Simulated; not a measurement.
ZnSe (rock salt, space group No. 225) at seven volumes, plane-wave PAW LDA, scaled uniformly. One row is withheld.

```
V (Å³/atom)  P (GPa)
-----------  -------
16.115         10.47
16.646          6.37
17.177          2.90
17.709         -0.02
18.240         -2.49
18.771             ?
19.303         -6.34
```

Fit the shown pressures and predict the withheld one.

P = (3/2)B₀(x^(7/2) − x^(5/2))[1 + (3/4)(B′ − 4)(x − 1)] with x = (V₀/V)^(2/3). Least squares on the six rows gives V₀ = 17.705 Å³/atom, B₀ = 89.5 GPa, B′ = 4.62. At V = 18.771, x = 0.9618 and P = -4.57 GPa. The run itself gave -4.58 GPa.

Space group Fm-3m (rock salt). This is a known high-pressure phase of the composition, computed here at zero pressure and temperature. Symmetry was held in the LDA relaxation; of distortions, only those at the zone centre were tested.

Potentials: the earlier of the program's two PAW sets. The files were generated under PBE; for other functionals the program regenerates the frozen cores, and for LDA and PBEsol the local potential too.
